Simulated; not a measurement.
Relaxed-ion elastic tensor of Si₂N₂O in space group Cmc2_1 (No. 36; Si on 8b, N on 8b, O on 4a) in GPa (Voigt order), the unnamed program at the PBEsol level (PAW); density 2.78 g/cm³, 11.97 Å³ per atom.

```
 296  72.7  47.0   0.0   0.0   0.0
72.7   228  31.6   0.0   0.0   0.0
47.0  31.6   307   0.0   0.0   0.0
 0.0   0.0   0.0   131   0.0   0.0
 0.0   0.0   0.0   0.0  57.4   0.0
 0.0   0.0   0.0   0.0   0.0  72.8
```

Task: Is the crystal mechanically stable?

Result: Yes: the smallest eigenvalue of C is 57.4 GPa.

Task: Work out the Voigt, Reuss and Hill averages.

Result: K_V = 126, K_R = 124, K_H = 125; G_V = 97.6, G_R = 87.5, G_H = 92.6 GPa.

Task: Give Young's modulus, Poisson's ratio, Pugh's ratio and the universal anisotropy index.

Result: E = 9KG/(3K + G) = 223 GPa; ν = 0.20; K/G = 1.35 (brittle by the Pugh limit of 1.75); A_U = 5G_V/G_R + K_V/K_R − 6 = 0.60.

Task: Estimate the sound speeds and the Debye temperature.

Result: v_l = √((K + 4G/3)/ρ) = 9450 m/s, v_t = √(G/ρ) = 5770 m/s, mean 6370 m/s; Θ = (h/k)(3n/4πV)^(1/3) v_m = 829 K.

Task: How much does each axis shrink under pressure?

Result: Linear compressibilities β_i = Σ_j S_ij (j = 1 to 3): x 2.1, y 3.3, z 2.6 per TPa.

The first step of the workflow began from a Materials Project structure, measured or hypothetical; the Crystallography Open Database files this formula in space group No. 36, but the cells were not matched. Its standing as an ambient phase is unchecked. The cell was relaxed with PBEsol under the symmetry of its start; whether a distortion lowers the energy is not shown.

Potentials: the earlier of the program's two PAW sets. The files were generated under PBE; for other functionals the program regenerates the frozen cores, and for LDA and PBEsol the local potential too.
